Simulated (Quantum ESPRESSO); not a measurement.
## AlGa3N4 (P-43m) under strain

```
AlGa3N4
1.0
    4.47169     0.00000     0.00000
    0.00000     4.47169     0.00000
    0.00000     0.00000     4.47169
Al Ga N
1 3 4
Direct
  0.00000   0.00000   0.00000
  0.50000   0.50000   0.00000
  0.00000   0.50000   0.50000
  0.50000   0.00000   0.50000
  0.75571   0.75571   0.24429
  0.75571   0.24429   0.75571
  0.24429   0.24429   0.24429
  0.24429   0.75571   0.75571
```
Geometry: a computed entry of the Materials Project; it was not checked against measured cells. It is AlGa3N4 in P-43m; whether this form has been observed was not checked. Stability against distortions was not tested.

Isotropic strain: all lattice vectors are scaled together, so the volume changes by about three times as much; fractional positions kept.

Method: field gradients by the PAW reconstruction of the field gradient on a scalar-relativistic PBE ground state (a modified build of Quantum ESPRESSO, JTH datasets), 25 Ha, k-mesh 5×5×5 through Γ. Values are those of the named site's first atom. Cores are frozen. Against all-electron runs on small test molecules, this scheme's |Vzz| missed by −7 % on Al, −8 % on Ga, under 1 % on N.

Unchanged cell: Vzz Ga (a.u.) = 0.107, Vzz N (a.u.) = -0.175.

Q: How do these values move along the path (lattice scale factor: 0.98, 1.02)?

A: 
```json
[
 {"lattice scale factor": "0.98", "Vzz Ga (a.u.)": "0.115", "Vzz N (a.u.)": "-0.181"},
 {"lattice scale factor": "1", "Vzz Ga (a.u.)": "0.107", "Vzz N (a.u.)": "-0.175"},
 {"lattice scale factor": "1.02", "Vzz Ga (a.u.)": "0.101", "Vzz N (a.u.)": "-0.170"}
]
```
